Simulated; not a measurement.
**Ti₃WC₄: competing structures**

The calculation used an electronic-structure code, DFT PBE, scalar-relativistic, plane waves, PAW. All cells share a 420 eV cutoff and Γ-centred k meshes spaced at most about 0.3 Å⁻¹ (about 0.25 or finer for metals, 2π included). No spin polarisation.

The zero of energy is the elements' standard structures at the same level; no fitted shifts are applied.

These are static total energies at zero pressure. Larger cells and other orderings weren't all tried, so the list isn't exhaustive. For metals, differences of a few meV/atom aren't resolved. These runs have no spin–orbit coupling, which can matter for W. The reference form of C is held partly by dispersion forces, which this level lacks.

Invented guesses were relaxed alike, and ends that match in structure were merged. ΔE counts from the first row. Coordination counts C atoms around Ti and W (those within 1.25 times the shortest such distance or 1.15 times the sum of covalent radii, 1.27 where that leaves under three). The ends were matched against large subsets of the Crystallography Open Database and the Materials Project, so a missing match doesn't prove that a structure is unreported.

| # | reached from | type and space group | atoms | Å³/atom | coordination | ΔE (meV/atom) | gap on mesh (eV) | in databases |
| --- | --- | --- | --- | --- | --- | --- | --- | --- |
| 1 | Ti and W ordered on rock salt sites | I4/mmm (No. 139) | 8 | 10.2 | Ti 6, W 6 | 0 | 0.00 | no match |
| 2 | Ti and W ordered on rock salt sites | Pm-3m (No. 221) | 8 | 10.2 | Ti 6, W 6 | 6 | 0.00 | no match |
| 3 | Ti and W ordered on rock salt sites | Cmmm (No. 65) | 8 | 10.2 | Ti 6, W 6 | 7 | 0.00 | no match |
| 4 | Ti and W ordered on rock salt sites | Pmmm (No. 47) | 8 | 10.2 | Ti 6, W 6 | 12 | 0.00 | no match |
| 5 | Ti and W ordered on tungsten carbide sites | P-6m2 (No. 187) | 8 | 10.7 | Ti 6, W 6 | 535 | 0.00 | no match |
| 6 | Ti and W ordered on tungsten carbide sites | P-6m2 (No. 187) | 8 | 10.8 | Ti 6, W 6 | 585 | 0.00 | no match |

The lowest: Space group I4/mmm (No. 139), tetragonal, a = 4.329 Å, c = 8.675 Å. Around Ti on a site of symmetry -4m2 lie 6 C at 2.16–2.17 Å, 8 Ti at 3.06 Å and 4 W at 3.06 Å; Ti on a site of symmetry 4/mmm is surrounded by 6 C at 2.16 Å, 4 W at 3.06 Å and 8 Ti at 3.06 Å; W has 6 C at 2.16–2.18 Å and 12 Ti at 3.06 Å; C on a site of symmetry mmm is surrounded by 2 W at 2.16 Å and 4 Ti at 2.16–2.17 Å; C on a site of symmetry 4mm is surrounded by 5 Ti at 2.16 Å and 1 W at 2.18 Å. Its energy over the elements is −0.68 eV/atom. It lies below the elements, which doesn't yet make it stable against other compounds or structures. An observed structure of this formula, if there is one, may be missing.

```xyz
8
Lattice="-2.1647 2.1647 4.3374 2.1647 -2.1647 4.3374 2.1647 2.1647 -4.3374" Properties=species:S:1:pos:R:3 pbc="T T T"
Ti    0.0000    2.1647    2.1687
Ti    2.1647    0.0000    2.1687
Ti    0.0000    0.0000    0.0000
W     0.0000    0.0000    4.3374
C     0.0000    2.1647    0.0000
C     2.1647    0.0000    0.0000
C     0.0000    0.0000    2.1574
C     0.0000    0.0000    6.5173
```

The second: Space group Pm-3m (No. 221), cubic, a = 4.332 Å. Ti is surrounded by 6 C at 2.17 Å, 4 W at 3.06 Å and 8 Ti at 3.06 Å; W has 6 C at 2.17 Å and 12 Ti at 3.06 Å; around C on a site of symmetry 4/mmm lie 2 W at 2.17 Å and 4 Ti at 2.17 Å; around C on a site of symmetry m-3m lie 6 Ti at 2.17 Å. Counting C atoms around Ti and W, the first and the second both have Ti 6, W 6. Cells relaxed within their symmetry can be saddle points.

```cif
data_structure
_symmetry_space_group_name_H-M 'Pm-3m'
_symmetry_Int_Tables_number 221
_cell_length_a 4.3321
_cell_length_b 4.3321
_cell_length_c 4.3321
_cell_angle_alpha 90.000
_cell_angle_beta 90.000
_cell_angle_gamma 90.000
_cell_volume 81.30
loop_
_atom_site_label
_atom_site_type_symbol
_atom_site_symmetry_multiplicity
_atom_site_Wyckoff_symbol
_atom_site_fract_x
_atom_site_fract_y
_atom_site_fract_z
_atom_site_occupancy
Ti1 Ti 3 c 0.50000 0.00000 0.50000 1
W1 W 1 a 0.00000 0.00000 0.00000 1
C1 C 3 d 0.00000 0.50000 0.00000 1
C2 C 1 b 0.50000 0.50000 0.50000 1
```

Some types were kept out of the candidates beforehand, so the set may lack a known form.
